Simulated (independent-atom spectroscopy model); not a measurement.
Simulated ion backscattering from a thin film (Rutherford cross sections with L'Ecuyer screening, mean atomic weights, no energy loss or resonances); ideal resolution, and atoms about as light as the ion give no peak. Conditions: 2 MeV ⁴He ions, scattering angle 170°.

Q: Which composition gives this spectrum?

```tsv
energy (keV)	relative intensity
725	13.5
856	8.9
1504	40.1
1525	46.5
1685	100.0
```

In this model the signal per atom, relative to the largest, is 0.0339 for the peak at 725, 0.0445 for the peak at 856, 0.401 for the peak at 1504, 0.465 for the peak at 1525, 1.00 for the peak at 1685.

A. Nb₂Fe₃Ni₃O₈F
B. Nb₂Fe₂NiO₈F₃
C. NbFeNiO₄F₂
D. Nb₂Fe₂NiO₅F

A: C. Assignments: 725 O, 856 F, 1504 Fe, 1525 Ni, 1685 Nb. Intensity over signal per atom gives O 13.5/0.0339 ≈ 400, F 8.9/0.0445 ≈ 200, Fe 40.1/0.401 ≈ 100, Ni 46.5/0.465 ≈ 100, Nb 100.0/1.00 ≈ 100, in the ratio 4 : 2 : 1 : 1 : 1.
